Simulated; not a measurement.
AlN (rock salt, space group No. 225) at seven volumes, plane-wave PAW PBEsol, scaled uniformly. One row is withheld.

```
V (Å³/atom)  P (GPa)  gap on the k-mesh (eV)
-----------  -------  ----------------------
7.530              ?                       ?
7.778          18.38                    5.02
8.026           8.50                    4.84
8.275           0.00                    4.55
8.523          -7.33                    4.27
8.771         -13.64                    4.00
9.019         -19.07                    3.76
```

Fit the shown pressures and predict the withheld one.

P = (3/2)B₀(x^(7/2) − x^(5/2))[1 + (3/4)(B′ − 4)(x − 1)] with x = (V₀/V)^(2/3). Least squares on the six rows gives V₀ = 8.275 Å³/atom, B₀ = 263 GPa, B′ = 3.97. At V = 7.530, x = 1.0649 and P = 29.93 GPa. The run itself gave 29.84 GPa.

Do the same for the gap.

A parabola in y = ln(V/V₀) gives E_g = 4.55 + (-8.5)y + (-9)y² eV; at y = -0.0943 that is 5.27 eV. The run gave 4.96 eV, so one smooth curve does not hold; the edges may move to other bands or points.

Space group Fm-3m (rock salt). This is a known high-pressure phase of the composition, computed here at zero temperature and at fixed volumes, of which only 8.275 Å³/atom is at zero pressure. The PBEsol relaxation kept the symmetry of its start; whether a distortion lowers the energy is not shown.

Potentials: the later of the program's two PAW sets.
